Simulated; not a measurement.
Input:

P3RuO9:
```cif
data_O18P6Ru2
_chemical_formula_sum 'P6 Ru2 O18'
_space_group_name_H-M_alt 'P 1'
_space_group_IT_number 1
_cell_length_a 5.04950
_cell_length_b 10.39873
_cell_length_c 7.04207
_cell_angle_alpha 98.790
_cell_angle_beta 91.865
_cell_angle_gamma 92.140
loop_
_space_group_symop_operation_xyz
  'x, y, z'
loop_
_atom_site_label
_atom_site_type_symbol
_atom_site_fract_x
_atom_site_fract_y
_atom_site_fract_z
_atom_site_occupancy
P1 P 0.47291 0.82102 0.04906 1
P2 P 0.52709 0.17898 0.95094 1
P3 P 0.75820 0.76857 0.69333 1
P4 P 0.24180 0.23143 0.30667 1
P5 P 0.50216 0.35839 0.66366 1
P6 P 0.49784 0.64161 0.33634 1
Ru1 Ru 0.00000 0.00000 0.00000 1
Ru2 Ru 0.00000 0.50000 0.50000 1
O1 O 0.51103 0.76798 0.82812 1
O2 O 0.48897 0.23202 0.17188 1
O3 O 0.91040 0.89674 0.73611 1
O4 O 0.08960 0.10326 0.26389 1
O5 O 0.66586 0.93042 0.12301 1
O6 O 0.33414 0.06958 0.87699 1
O7 O 0.79554 0.37306 0.63815 1
O8 O 0.20446 0.62694 0.36185 1
O9 O 0.33935 0.47480 0.66272 1
O10 O 0.66065 0.52520 0.33728 1
O11 O 0.81628 0.15567 0.92389 1
O12 O 0.18372 0.84433 0.07611 1
O13 O 0.38302 0.23715 0.51216 1
O14 O 0.61698 0.76285 0.48784 1
O15 O 0.46123 0.30584 0.86022 1
O16 O 0.53877 0.69416 0.13978 1
O17 O 0.09076 0.35148 0.29484 1
O18 O 0.90924 0.64852 0.70516 1
```
The run is spin-polarised; directions of the spins, atom by atom: 0 0 0 0 0 0 ↑ ↓ 0 0 0 0 0 0 0 0 0 0 0 0 0 0 0 0 0 0.

This is the r²SCAN-relaxed structure.

**Question.** All from plane-wave PAW r²SCAN, unless another level is named. Give the formation energy from the elements (no fitted shifts).

**Answer.** -1.98 eV/atom.

**Question.** And the smallest direct gap on the standard path?

**Answer.** 0.89 eV.

**Question.** What about the band gap?

**Answer.** 0.85 eV (indirect).

**Question.** Next, the conduction-band minimum?

**Answer.** at Γ.

Space group P-1. The first step of the workflow began from a Materials Project structure, measured or hypothetical; the Crystallography Open Database copy checked does not list it. Whether it is the stable phase at ambient conditions was not checked. The cell was relaxed with r²SCAN under the symmetry of its start, which the spin order keeps; whether a distortion lowers the energy is not shown. Magnetic state: antiferromagnetic, chosen from 3 collinear starts compared on coarse meshes (ties went to the first, and starts can fall back to one state), not a proven ground state. Other orbital occupations within this spin state were not tried. No Hubbard U is applied. Point labels and valley counts follow the cell and symmetry of the run. The references are the lowest solids computed at this level, not always the standard phases (solids in place of the gases). Spin–orbit coupling is left out wherever it is not named.

Potentials: the later of the program's two PAW sets.
